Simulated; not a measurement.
NaF (rock salt, Fm-3m) at seven volumes, HSE06 in a plane-wave PAW code, scaled uniformly. One row is withheld.

```json
[
 {"V (Å³/atom)": "11.345", "P (GPa)": "5.81", "gap on the k-mesh (eV)": "9.06"},
 {"V (Å³/atom)": "11.719", "P (GPa)": "?", "gap on the k-mesh (eV)": "?"},
 {"V (Å³/atom)": "12.093", "P (GPa)": "1.64", "gap on the k-mesh (eV)": "8.65"},
 {"V (Å³/atom)": "12.467", "P (GPa)": "0.02", "gap on the k-mesh (eV)": "8.47"},
 {"V (Å³/atom)": "12.841", "P (GPa)": "-1.34", "gap on the k-mesh (eV)": "8.29"},
 {"V (Å³/atom)": "13.216", "P (GPa)": "-2.49", "gap on the k-mesh (eV)": "8.13"},
 {"V (Å³/atom)": "13.590", "P (GPa)": "-3.47", "gap on the k-mesh (eV)": "7.98"}
]
```

Problem. Fit the shown pressures and predict the withheld one.

Solution. P = (3/2)B₀(x^(7/2) − x^(5/2))[1 + (3/4)(B′ − 4)(x − 1)] with x = (V₀/V)^(2/3). Least squares on the six rows gives V₀ = 12.473 Å³/atom, B₀ = 49.2 GPa, B′ = 4.60. At V = 11.719, x = 1.0424 and P = 3.54 GPa. The run itself gave 3.54 GPa.

Problem. Do the same for the gap.

Solution. A parabola in y = ln(V/V₀) gives E_g = 8.46 + (-6.0)y + (4)y² eV; at y = -0.0624 that is 8.85 eV. The run gave 8.85 eV.

The HSE06 relaxation kept the symmetry of its start.

Potentials: the later of the program's two PAW sets.
